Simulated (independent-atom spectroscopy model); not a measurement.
X-ray fluorescence of DyB₁₂

Material: DyB₁₂, density 4.625 g/cm³ (from a DFT-relaxed cell). Calculated with the Sherman equation for a thick sample under monochromatic light: primary fluorescence only, ideal detector. Only a fixed set of main lines is modelled (Kα, Kβ; from Sc Lℓ, Lη, Lα, Lβ1-4,6,15, Lγ1-3; from Gd Mα and Mβ, which are rough), and Siegbahn partners within 80 eV are merged at their weighted mean. Lines under 1 keV or 0.3 % are left out.

Input settings:

```yaml
task: "xrf"
elements: ["Dy", "B"]
counts: [1, 12]
density: 4.625   # g/cm^3
photon_energy: 17.479   # keV
incidence_angle: 90   # deg
take_off_angle: 30   # deg
```

Conditions: 17.479 keV photons, incidence 90°, take-off 30° from the surface.

```tsv
energy (keV)	assignment	relative intensity	depth (μm)
1.291	Dy Mα1,2	0.73	0.96
5.743	Dy Lℓ	3.2	6.1
6.491	Dy Lα1,2	100.0	8.0
6.534	Dy Lη	1.7	8.1
7.204	Dy Lβ4	15.9	10
7.248	Dy Lβ1	78.4	10
7.370	Dy Lβ3	23.2	10
7.374	Dy Lβ6	1.3	10
7.636	Dy Lβ2,15	23.8	11
8.426	Dy Lγ1	8.3	6.1
8.737	Dy Lγ2,3	4.7	5.0
```

The depth is the 1/e sampling depth of each line in this geometry.

No peak is listed for B: its lines are not excited, lie outside the range or fall under the cut.
